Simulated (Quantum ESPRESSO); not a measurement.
**ScTa(PbO3)2: field gradients at the nuclei**

```
Pb2ScTaO6
1.0
    0.00000     4.10525     4.10525
    4.10525     0.00000     4.10525
    4.10525     4.10525     0.00000
Sc Ta Pb O
1 1 2 6
Direct
  0.00000   0.00000   0.00000
  0.50000   0.50000   0.50000
  0.25000   0.25000   0.25000
  0.75000   0.75000   0.75000
  0.25618   0.25618   0.74382
  0.74382   0.74382   0.25618
  0.74382   0.25618   0.25618
  0.25618   0.74382   0.74382
  0.25618   0.74382   0.25618
  0.74382   0.25618   0.74382
```
The geometry is a computed Materials Project entry, not a measured one. It is ScTa(PbO3)2 in Fm-3m; whether this form has been observed was not checked. Stability against distortions was not tested. Forces on the atoms reach 0.10 eV/Å at this level. The run has no spin polarisation.

Principal values are ordered |Vxx| ≤ |Vyy| ≤ |Vzz|, η = (Vxx − Vyy)/Vzz, and C_Q = eQVzz/h is given by its size. Cores are frozen. Against all-electron runs on small test molecules, this scheme's |Vzz| missed by −2 to +6 % on O.

Quadrupole moments taken as inputs (sizes, barn, from the tables of PySCF and pymatgen): ⁴⁵Sc 0.22, ¹⁸¹Ta 3.17, ¹⁷O 0.0256.

What do the calculations give at each independent site (field gradients by PBE PAW (JTH datasets; density from pw.x of a modified build of Quantum ESPRESSO, gradients reconstructed from it by a script), 22.5 Ha, k-mesh 5×5×5 through Γ)?


```csv
site,site symmetry,Vzz (a.u.),η_Q,∣C_Q∣ (MHz)
Sc (atom 1),m-3m,0,–,0 (⁴⁵Sc)
Ta (atom 2),m-3m,0,–,0 (¹⁸¹Ta)
"Pb (atoms 3, 4)",-43m,0,–,–
"O (atoms 5, 6, 7, 8, 9, 10)",4mm,-0.150,0.00,0.90 (¹⁷O)
```
